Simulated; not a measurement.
GdN:
```xyz
2
Lattice="2.9873 0.0000 0.0000 0.0000 2.9873 0.0000 0.0000 0.0000 2.9873" Properties=species:S:1:pos:R:3 pbc="T T T"
Gd     0.0000     0.0000     0.0000
N      1.4937     1.4937     1.4937
```
The run is spin-polarised; directions of the spins, atom by atom: ↑ 0.

Relaxed with PBEsol. Special points in fractions of this cell's reciprocal vectors: Γ (0.000, 0.000, 0.000); X (0.000, 0.500, 0.000); M (0.500, 0.500, 0.000); R (0.500, 0.500, 0.500).

List the band energies nearest the Fermi level at these points for PBEsol (plane waves, PAW).

In eV from the Fermi level; about four levels below and three above (degenerate sets whole), none deeper than 8.9 eV; points with the same levels are listed once.

```
k                                  below           above
---  -----------------------------------  --------------
Γ ↑  -3.66 -3.66 -3.66 -3.42 -1.19 -1.19  0.35 0.35 0.35
X ↑        -3.41 -3.41 -1.44 -1.44 -0.02  6.45 7.86 7.86
M ↑              -3.43 -3.40 -1.59 -1.59  0.45 0.67 3.08
R ↑              -3.47 -3.47 -3.47 -3.32  8.23 8.23 8.23
Γ ↓        -0.36 -0.36 -0.36 -0.26 -0.26  1.41 1.41 1.41
X ↓                    -4.76 -1.28 -1.28  1.03 1.04 1.25
M ↓                    -1.92 -1.92 -0.53  1.40 1.40 1.48
R ↓                    -4.90 -4.90 -4.90  1.43 1.43 1.43
```

Space group Pm-3m (CsCl type). A made-up cell: these elements were put on the sites of a structure type; neither database checked (COD, Materials Project) lists it. COD files the formula under space group No. 225. Whether it is the stable phase at ambient conditions was not checked. Symmetry was held in the PBEsol relaxation. At this level the phase is mechanically unstable. Spin order of the final state: ferromagnetic, chosen from 3 collinear starts compared on coarse meshes (ties went to the first, and starts can fall back to one state), not a proven ground state. Caveat: open 4f shells can settle in a state that is not the lowest. No Hubbard U is applied. Spin–orbit coupling is left out wherever it is not named.

Potentials: the earlier of the program's two PAW sets. The files were generated under PBE; for other functionals the program regenerates the frozen cores, and for LDA and PBEsol the local potential too.
